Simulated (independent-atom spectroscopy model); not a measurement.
**ZrFeCo: electron backscattering and penetration**

Material: ZrFeCo, density 8.015 g/cm³ (from a DFT-relaxed cell). Monte Carlo simulation with 6000 electron tracks, free-atom Dirac elastic cross sections and the Joy-Luo stopping power; no straggling, secondaries or channelling.

Beam tilt 45° from the normal.

```
beam (keV)  backscatter coefficient  mean exit energy / beam energy  depth holding 99 % of tracks (nm)  median deposition depth (nm)  radius holding 90 % of exits (nm)
         7                     0.42                            0.74                                200                            53                                120
        10                     0.42                            0.74                                340                            97                                200
        25                     0.43                            0.74                               1600                           440                                960
```

Run: 1.3 s of CPU time on 1 thread of Intel(R) Xeon(R) Processor @ 2.60GHz (shared host), peak memory 0.87 GiB.
